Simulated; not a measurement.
Level of theory: DFT, PBEsol, scalar-relativistic, no spin polarisation; plane waves to 600 eV with PAW datasets, 8×8×8 k-mesh, Gaussian smearing of 0.05 eV; PAW files: the program's generated set soft_2.

A crystal of composition AgX, relaxed at this level of theory, gives this pattern between 10° and 80°.

Cu Kα1 powder pattern (kinematic, no thermal factors).
```
2θ (°)  relative intensity
 25.11                  17
 29.08                 100
 41.59                  77
 49.20                  10
 51.54                  27
 60.27                  13
 66.34                   4
 68.29                  36
 75.89                  27
```

Problem. Which lattice and cell does the pattern come from?

Solution. Cubic, space group Fm-3m (No. 225), a = 6.137 Å, b = 6.137 Å, c = 6.137 Å, α = 90.00°, β = 90.00°, γ = 90.00°. The line positions fix the lattice at most, not the space group, and lines under 1 % of the strongest aren't listed; this is the group of the computed cell.

The calculation on AgX, where X is one element, gave:

```
Band gap                                              : zero (semimetal)
Density of states at the Fermi level                  : about 0.001 states/(eV·atom) (so small a value isn't resolved on this mesh)
Formation energy from the elements (0 K, uncorrected) : -0.03 eV/atom
Bulk modulus (Birch–Murnaghan)                        : 43 GPa
Pressure derivative B0′                               : 6.3
```

Sites: Ag on 4a, X on 4b.

Problem. Which element is X?
A. Fr
B. Bi
C. At

Solution. C. X is At, so the compound is AgAt.

The cell came from substitution into a structure type; whether the compound takes it is for experiment to say.

For elements this heavy, spin–orbit coupling would shift levels and gaps; it isn't included here. The cutoff lies a little under the one recommended for one of the datasets.

Time and hardware: 5 of the runs behind this (PBEsol single point; inputs of 2 atoms) took 1.5 to 6.5 s of wall time each (median 1.5 s), on 4 threads (processor not recorded). Launch command: `dft run input.yaml --threads 4 --pin off --max-ram 4096MiB --backend cpu --events-out ev --progress --plain --runs-dir out`. The program was a development build.
